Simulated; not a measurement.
KNbO$_{3}$ (cubic perovskite)

```
KNbO3
1.0
    3.99619     0.00000     0.00000
    0.00000     3.99619     0.00000
    0.00000     0.00000     3.99619
K Nb O
1 1 3
Direct
  0.00000   0.00000   0.00000
  0.50000   0.50000   0.50000
  0.00000   0.50000   0.50000
  0.50000   0.50000   0.00000
  0.50000   0.00000   0.50000
```

This relaxed cell (volume V₀) is scaled evenly in all directions, its shape held. Symmetry pins the atoms to their sites.

Computed with r2SCAN (plane waves to 500 eV, PAW, scalar-relativistic). k mesh 9×9×9 (Γ-centred), Fermi-Dirac smearing 0.05 eV. Energies are smeared free energies. KNbO3 is run without spin polarisation. KNbO3 was relaxed with its symmetry unable to fall. This is a high-temperature form of KNbO3. ΔE is measured from the relaxed starting cell.

Predict the ΔE (meV/atom) at V/V₀ = 0.950, 0.960, 0.980, 0.990, 1.010, 1.020, 1.030, 1.060.


```
V/V₀   ΔE (meV/atom)
-----  -------------
0.950           21.4
0.960           13.4
0.980            3.2
0.990            0.8
1.010            0.8
1.020            3.0
1.030            6.6
1.060           25.1
```

(A scan under strain: stresses follow from slopes of the energy per volume, elastic moduli from its curvatures.)
